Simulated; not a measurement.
GaPt₃ and its competing phases

These are results of an electronic-structure code, DFT PBE, scalar-relativistic, plane waves, PAW, not measurements. All cells share a 420 eV cutoff and Γ-centred k meshes spaced at most about 0.3 Å⁻¹ (about 0.25 or finer for metals, 2π included). No spin polarisation.

Energies over the elements count from the elements' standard structures at the same level, with no fitted energy shifts.

Temperature and zero-point effects are left out. These runs have no spin–orbit coupling, which can matter for Pt.

The competitors are the elements and 8 reference phases of this chemical system (from databases or known types: Ga2Pt, Ga3Pt2, Ga3Pt5, Ga5Pt, Ga7Pt3, GaPt, GaPt2, GaPt3), relaxed at the same level; other known phases may be missing.

The candidate was reached from: random cell.

```
CELL_PARAMETERS angstrom
-2.61679 2.61679 2.61679
2.61679 -2.61679 2.61679
2.61679 2.61679 -2.61679
ATOMIC_POSITIONS crystal
Ga 0.00000 0.00000 0.00000
Pt 0.00000 0.50000 0.50000
Pt 0.50000 0.00000 0.50000
Pt 0.50000 0.50000 0.00000
```

Problem. Is it stable, and against what?

Solution. Not the lowest form: another structure of the same formula lies lower. Its formation energy is 0.084 eV/atom. The lowest competing phase at this composition is this:

| phase | space group | source | share of atoms | ΔE_f (eV/atom) |
| --- | --- | --- | --- | --- |
| GaPt3 | P4/mbm (No. 127) | COD | 1.0000 | -0.442 |

The candidate lies 0.53 eV/atom above this phase. The candidate matches no cell in the subsets of the Crystallography Open Database and the Materials Project at hand. The margin is far too high for a likely synthesis.
